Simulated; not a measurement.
An input:

```yaml
crystal:
  lattice:
    - [0.0, 2.7115220075, 2.7115220075]
    - [2.7115220075, 0.0, 2.7115220075]
    - [2.7115220075, 2.7115220075, 0.0]
  atoms:
    - { symbol: P, position: [0.125, 0.125, 0.125] }
    - { symbol: P, position: [0.875, 0.875, 0.875] }
hamiltonian:
  xc: r2scan
  pseudopotentials:
    kind: paw_fr
    paw:
      P: "pseudopotentials/P.paw"
basis:
  ecutwfc: 500
  fft_grid_basis: typed
kpoints:
  mp_grid: { grid: [10, 10, 10], shift: [0, 0, 0] }
magnetization:
  noncollinear: true
  spin_orbit: true
scf:
  occupations: { method: fermi_dirac, width: 0.1 }
```

Terminal output

```
Engine: dft, x86_64-unknown-linux-gnu
Pseudopotentials: kind: paw_fr
Pseudopotential: P, paw_fr, valence charge 5, recommended cutoff 500 eV (meta_gga) 
Functional definition: r2SCAN
  parameter k0 = 0.174
  parameter k1 = 0.065
  parameter a1 = 4.9479
  exchange = r2scan_x(k0 = k0, k1 = k1, a1 = a1)
  correlation = r2scan_c
non-collinear run that drives no moment, with spin-orbit: no starting moment large enough to seed its density (crystal.atoms[].spin), no starting occupations that ask for one, no magnetisation constraint and no magnetic field, so the semilocal B_xc is pinned to zero
Crystal: 2 atoms, lattice volume = 39.872 Å³
Basis set: ecut = 500 eV, 965 PW (Γ), exchange–correlation on 120×120×120 points (64 copies of the dense FFT grid, shifted against one another)
Bands: 18, of which v1, the nominal top of the filled ones, is band 10 counted from 1 (9 counted from 0)
Symmetry: 48 space group operations + 48 with time reversal
Magnetic group: BNS 227.129 (UNI 1631), of the structure as read, at distance tolerance 3.4e-5 Å
k-points: 47 of 1000
Projection manifold: j_resolved (fully-relativistic pseudo-atomic orbitals)
Non-local potential: P, projectors of the file, l = 0: 2, l = 1: 4, l = 2: 4
PAW form: soft (Blöchl's): semilocal exchange-correlation on the pseudo side does not see the compensation charge
PAW frozen core: P, regenerated for the run's functional (the file was generated under x = pbe(κ = 0.804, μ = 0.2195149727645171), c = pbe(β = 0.06672455060314922))
PAW one-centre angular grid: P, 302 points (default); XC on 160 Gauss nodes
Initial density: superposition of atomic densities (chi_scale 0.1, normalization cell)
Initial wavefunctions: pseudopotential atomic-orbital guess
Functional: x = r2scan, c = r2scan; τ floored in thin density (d = 2e-4 eV/Å³)
iter 1 solved again at ethr=2.17e-3 eV; its pass at ethr=3.10e-3 eV (dr2=2.17e-1 eV) is discarded
SCF iter   1: F=—  HF=-1516.553594 eV  |F-HF|=—  |Δ(HF+E_count)|=         —  Δρ=2.84e-2  dr2=2.20e-1  dr2_τ=1.34e-3  dr2_m=0.00e0 (ungated)  ethr=2.17e-3  |M|=0.00e0 ∫|m|=0.00e0 μB  |m|>n=0.0e0 m-floor=0.0e0 τ_xc=0.0e0  β_m=0.30  ⟨swp⟩=1.0  Hψ=3639  notcnv=0
SCF iter   2: F=—  HF=-1516.556089 eV  |F-HF|=—  |Δ(HF+E_count)|=   2.50e-3  Δρ=2.21e-2  dr2=1.37e-1  dr2_τ=2.41e-4  dr2_m=0.00e0 (ungated)  ethr=2.17e-3  |M|=0.00e0 ∫|m|=0.00e0 μB  |m|>n=0.0e0 m-floor=0.0e0 τ_xc=0.0e0  β_m=0.60  ⟨swp⟩=1.0  Hψ=425  notcnv=0
SCF iter   3: F=—  HF=-1516.549136 eV  |F-HF|=—  |Δ(HF+E_count)|=   6.95e-3  Δρ=1.30e-3  dr2=8.82e-4  dr2_τ=5.88e-6  dr2_m=0.00e0 (ungated)  ethr=1.37e-3  |M|=0.00e0 ∫|m|=0.00e0 μB  |m|>n=0.0e0 m-floor=0.0e0 τ_xc=0.0e0  β_m=0.80  ⟨swp⟩=2.0  Hψ=584  notcnv=0
SCF iter   4: F=—  HF=-1516.549818 eV  |F-HF|=—  |Δ(HF+E_count)|=   6.82e-4  Δρ=4.48e-4  dr2=7.42e-5  dr2_τ=7.44e-7  dr2_m=0.00e0 (ungated)  ethr=8.82e-6  |M|=0.00e0 ∫|m|=0.00e0 μB  |m|>n=0.0e0 m-floor=0.0e0 τ_xc=0.0e0  β_m=0.75  ⟨swp⟩=2.3  Hψ=700  notcnv=0
SCF iter   5: F=—  HF=-1516.549803 eV  |F-HF|=—  |Δ(HF+E_count)|=   1.56e-5  Δρ=1.06e-4  dr2=2.12e-6  dr2_τ=3.76e-8  dr2_m=0.00e0 (ungated)  ethr=7.42e-7  |M|=0.00e0 ∫|m|=0.00e0 μB  |m|>n=0.0e0 m-floor=0.0e0 τ_xc=0.0e0  β_m=0.83  ⟨swp⟩=2.9  Hψ=746  notcnv=0
SCF iter   6: F=-1516.549806 eV  HF=-1516.549806 eV  |F-HF|=1.93e-8  |Δ(HF+E_count)|=   2.80e-6  Δρ=1.20e-5  dr2=6.48e-8  dr2_τ=2.26e-10  dr2_m=0.00e0 (ungated)  ethr=1.00e-9  |M|=0.00e0 ∫|m|=0.00e0 μB  |m|>n=0.0e0 m-floor=0.0e0 τ_xc=0.0e0  ⟨swp⟩=2.0  Hψ=1387  notcnv=0
SCF 1 converged in 6 iterations: F = -1516.549806 eV  dr2 = 6.48e-8
SCF converged after 6 iterations
Magnetization: |M| = 0.0000 μB,  M = (+0.0000, +0.0000, +0.0000) μB
Absolute magnetization: 0.0000 μB (∫|m|)
  site 0: m = (+0.0000, +0.0000, +0.0000) μB, |m| = 0.0000 μB  (R = 0.97 Å)
  site 1: m = (+0.0000, +0.0000, +0.0000) μB, |m| = 0.0000 μB  (R = 0.97 Å)
Free energy (F): -1516.549806 eV
Harris-Foulkes:  -1516.549806 eV  (|F-HF|=1.93e-8)
Internal energy: -1516.508383 eV  (E = F + TS)
E sigma→0 (E₀):  -1516.529095 eV
Entropy (-TS):   -0.041422 eV (-20.711 meV/atom)
Fermi energy:    7.295915 eV
--- Per-component energies (eV) ---
  E_band       = 1.773303
  E_kinetic    = 137.793298
  E_local      = -129.627923  (includes V_loc(G=0)·N_el)
  E_nonlocal   = 66.640938
  E_hartree    = 32.484638
  E_xc         = -115.074232
  E_vxc        = -128.604564  (∫ρ·V_xc dr)
  E_paw        = -1150.958761  (= ΣΔE_a)
  E_vpaw       = -15.667331  (= ΣTr[D̂ρ^β])
  E_aug_tail   = 0.000001  (compensation charges beyond the density's cutoff)
  E_vtau       = 6.271821  (kinetic-family band-sum trace: ∫τ·v_τ [+ j·A + Jᵃ·Aᵃ] dr)
  E_ewald      = -357.585066
  E_core_change = -0.181276  (= ΣΔE_core)
  E_smearing   = -0.041422  (= −TS)
  E_closure    = 0.000000  (closes the sum)
  Σ components = -1516.549806   (vs F -1516.549806, Δ=0.00e0)
```

Command:

```sh
dft run input.yaml --threads 1 --pin off --max-ram 3584MiB --backend cpu --events-out ev --progress --plain --runs-dir out
```

On 1 thread of Intel(R) Xeon(R) Platinum 8259CL CPU @ 2.50GHz (Skylake/Cascade Lake) (shared host) this took about 17 s of wall time and 16 s of CPU time.
